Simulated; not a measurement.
With DFT-PBEsol with PAW potentials, Pt in the trigonal phase (R-3m; Pt on 6c, Pt on 6c, Pt on 6c) relaxes to a = 2.756 Å, c = 41.210 Å. Pt on 6c has 12 nearest neighbours from 2.76 Å (cuboctahedral); Pt on 6c has 12 nearest neighbours from 2.76 Å (cuboctahedral); Pt on 6c has 12 nearest neighbours from 2.76 Å (anticuboctahedral).

Electronic character: metallic (no gap).

The start of the workflow was typed in or built on a structure type; neither database checked (COD, Materials Project) lists it. It is not the phase usual at ambient conditions (space group No. 225). The cell was relaxed with PBEsol under the symmetry of its start; its stability against distortions is not shown here. The run is not spin-polarised. Axis ratios of metals converge slowly with the k-mesh, so a and c are less sure than the volume. Scalar-relativistic: spin–orbit coupling is off unless named, which matters more the heavier the elements.

Potentials: the earlier of the program's two PAW sets. The files were generated under PBE; for other functionals the program regenerates the frozen cores, and for LDA and PBEsol the local potential too.
